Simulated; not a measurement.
GaSb (zinc blende), relaxed and computed with several functionals (plane waves, PAW).

```
functional  a (Å)  gap (eV)  ΔH_f (eV/atom)  B₀ by P(V) fit (GPa)
----------  -----  --------  --------------  --------------------
r²SCAN      6.133      0.42           -0.23                  52.8
PBEsol      6.112      none           -0.12                  51.6
PBE         6.214      none           -0.17                  44.6
```

All cells were relaxed under the symmetry of their starts (and spin orders); stability against distortions was not tested throughout. Spin–orbit coupling is left out wherever it is not named.

Potentials: the earlier of the program's two PAW sets. The files were generated under PBE; for other functionals the program regenerates the frozen cores, and for LDA and PBEsol the local potential too.

The program is a plane-wave DFT code.

Formation energies count from the lowest solids of the elements computed at the same level, not from gases.
